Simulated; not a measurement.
Relaxed VO₂ (rutile):

```xyz
6
Lattice="4.5836 0.0000 0.0000 0.0000 4.5836 0.0000 0.0000 0.0000 2.8386" Properties=species:S:1:pos:R:3 pbc="T T T"
V      0.0000     0.0000     0.0000
V      2.2918     2.2918     1.4193
O      1.3752     1.3752     0.0000
O      3.6670     0.9166     1.4193
O      0.9166     3.6670     1.4193
O      3.2084     3.2084     0.0000
```

In this cell atom 2 (V, nearest neighbour O at 1.922 Å; its periodic images, 2.8 Å or more away, move with it) is moved by s along Cartesian [110], unit vector (0.707, 0.707, 0.000); all other atoms and the cell stay fixed.

Computed with PBE (plane waves to 420 eV, PAW, scalar-relativistic). k mesh 8×8×13 (Γ-centred), Fermi-Dirac smearing 0.05 eV. E stands for the smeared free energy. Compression counts positive. Left out: 2 of 11 points, with atoms too close for the PAW data. With partly filled bands, energies and forces of such displacements shift with the k mesh and the smearing. Relaxed VO2 ends ferromagnetic. This is a high-temperature form of VO2. VO2 is run spin-polarised and with no Hubbard U. VO2 was relaxed with its symmetry unable to fall. Other magnetic orders were not checked, so this need not be the ground state. The zero of ΔE is the undisplaced structure.

**Question.** What ΔE (meV/cell) and P (GPa) does the calculation give at s (Å) = -0.464, -0.348, -0.232, -0.116, 0.116, 0.232, 0.348, 0.464?

**Answer.** 
```json
[
 {"s (Å)": "-0.464", "ΔE (meV/cell)": "2431", "P (GPa)": "14.2"},
 {"s (Å)": "-0.348", "ΔE (meV/cell)": "1392", "P (GPa)": "8.2"},
 {"s (Å)": "-0.232", "ΔE (meV/cell)": "644", "P (GPa)": "3.8"},
 {"s (Å)": "-0.116", "ΔE (meV/cell)": "165", "P (GPa)": "1.0"},
 {"s (Å)": "0.116", "ΔE (meV/cell)": "165", "P (GPa)": "1.0"},
 {"s (Å)": "0.232", "ΔE (meV/cell)": "644", "P (GPa)": "3.8"},
 {"s (Å)": "0.348", "ΔE (meV/cell)": "1392", "P (GPa)": "8.2"},
 {"s (Å)": "0.464", "ΔE (meV/cell)": "2431", "P (GPa)": "14.2"}
]
```

(A displaced cell: forces are minus the slopes of the energy, force constants its curvatures, and phonons follow from these.)
